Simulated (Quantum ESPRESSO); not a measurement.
```
CELL_PARAMETERS angstrom
      3.28659     0.00000     0.00000
     -1.64329     2.84627     0.00000
      0.00000     0.00000    16.30000
ATOMIC_POSITIONS crystal
  Se 0.33333 0.66667 0.89661
  Se 0.33333 0.66667 0.10339
  W  0.66667 0.33333 0.00000
```

The layer was cut from Materials Project entry mp-1821 and relaxed with PBE+D3(BJ) in a cell 16.3 Å high, with the Coulomb interaction truncated along z.

Question: What does PBE (stringent potentials; Quantum ESPRESSO, PseudoDojo norm-conserving, 104 Ry, no spin-orbit coupling) give for the electronic structure near the Fermi level?

Answer: The PBE gap is indirect, 1.65 eV, from K to 46 % of the way from K to Γ; the smallest direct gap is 1.67 eV. The valence-band maximum lies 5.04 eV below the vacuum level. Without spin-orbit coupling, band edges of such heavy elements can be off by tenths of an eV.
